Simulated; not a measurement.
A relaxed structure of Sr. Space group Im-3m (No. 229), bcc (W type). Method: r2SCAN (plane waves to 500 eV, PAW, scalar-relativistic).

```cif
data_Sr
_chemical_formula_sum 'Sr1'
_space_group_name_H-M_alt 'P 1'
_space_group_IT_number 1
_cell_length_a 4.16878
_cell_length_b 4.16878
_cell_length_c 4.16878
_cell_angle_alpha 109.471
_cell_angle_beta 109.471
_cell_angle_gamma 109.471
loop_
_space_group_symop_operation_xyz
  'x, y, z'
loop_
_atom_site_label
_atom_site_type_symbol
_atom_site_fract_x
_atom_site_fract_y
_atom_site_fract_z
_atom_site_occupancy
Sr1 Sr 0.00000 0.00000 0.00000 1
```

- Volume per atom = 55.77 Å³
- Density = 2.61 g/cm³
- Band gap = zero (metallic)
- Density of states at the Fermi level = about 1.4 states/eV/atom (0.05 eV Fermi–Dirac broadening, 14×14×14 k-mesh)
- Shortest distance = Sr–Sr 4.169 Å 
- k-mesh = 14×14×14

Band energies at high-symmetry points (eV from the Fermi level; labels of this space group; no spin-orbit coupling), from −5 eV up to 2.4 eV:

| point | energies |
|---|---|
| Γ | -3.83 |
| H | -0.09 -0.09 |
| N | -0.96 0.09 1.46 |
| P | 0.37 0.37 0.37 |

No spin polarisation in the result.

The run could not lose the symmetry of its start.

The relaxed structure has the type that Sr is known to take under pressure; here it was relaxed at zero pressure, from a generated start.
